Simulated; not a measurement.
LaSF in space group P4/nmm (No. 129; F on 2a, La on 2c, S on 2c), PBE (plane waves, PAW). The conduction-band minimum lies at Γ, with 1 equivalent valley. Second derivatives d²E/dk² of the lowest band at one valley (eV·Å²), along Cartesian directions:

| direction | d²E/dk² |
|---|---|
| [100] | 19.82 |
| [010] | 19.82 |
| [001] | 7.034 |
| [110] | 19.82 |
| [101] | 13.43 |
| [011] | 13.43 |

Question: Find the principal effective masses, the density-of-states mass and the conductivity mass.

Answer: Off-diagonal terms follow from H_xy = H[110] − (H_xx + H_yy)/2, and m*/mₑ = 7.620 eV·Å² over each eigenvalue: 0.38, 0.38, 1.1. One valley's DOS mass (m₁m₂m₃)^(1/3) = 0.54, conductivity mass 3/(Σ 1/mᵢ) = 0.49 mₑ.

Question: What effective density of states Nc follows at 300 K for parabolic valleys?

Answer: Nc = 2.509e19 × 1 × (0.54)^(3/2) ≈ 1.0e19 cm⁻³.

The workflow started from an entry of the Crystallography Open Database (COD). Its standing as an ambient phase is unchecked. The cell was relaxed with PBE under the symmetry of its start; its stability against distortions is not shown here. Spin–orbit coupling is left out wherever it is not named.

Potentials: the later of the program's two PAW sets.

Edges and masses are those of Kohn–Sham bands, whose gap is no quasiparticle gap.
